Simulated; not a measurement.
Sb:
```yaml
crystal:
  lattice:
    - [2.16080, 1.24754, 3.68855]
    - [-2.16080, 1.24754, 3.68855]
    - [0.00000, -2.49508, 3.68855]
  atoms:
    - { symbol: Sb, position: [0.23566, 0.23566, 0.23566] }
    - { symbol: Sb, position: [0.76434, 0.76434, 0.76434] }
```

Relaxed with PBEsol. Special points in fractions of this cell's reciprocal vectors: Γ (0.000, 0.000, 0.000); T (0.500, 0.500, 0.500); H2 (0.757, 0.243, 0.500); H0 (0.500, -0.243, 0.243); L (0.500, 0.000, 0.000); S0 (0.371, -0.371, 0.000); S2 (0.629, 0.000, 0.371); F (0.500, 0.000, 0.500).

### Question
List the band energies nearest the Fermi level at these points for PBEsol (plane waves, PAW).

### Answer
In eV from the Fermi level; about four levels below and three above (degenerate sets whole), none deeper than 8.9 eV; points with the same levels are listed once.

| k | below | above |
|---|---|---|
| Γ | -4.70 -1.92 -1.77 -1.77 | 2.36 2.85 2.85 |
| T | -1.21 -1.21 -0.44 | 0.02 0.02 0.97 |
| H2 | -4.98 -4.90 -0.54 | 0.65 4.70 4.74 |
| L | -1.73 -1.56 -0.27 -0.15 | 0.24 0.36 7.86 |
| S0 | -5.32 -3.15 -2.87 | 2.91 3.40 4.07 |
| F | -7.86 -5.53 -3.72 -3.67 | 1.61 5.09 5.51 |

Space group R-3m (A7 (α-As type)). The PBEsol relaxation kept the symmetry of its start. The Fermi level of a semimetal is unsure by some 0.05 eV on such meshes. Scalar-relativistic: spin–orbit coupling is off unless named, which matters more the heavier the elements.

Potentials: the later of the program's two PAW sets.
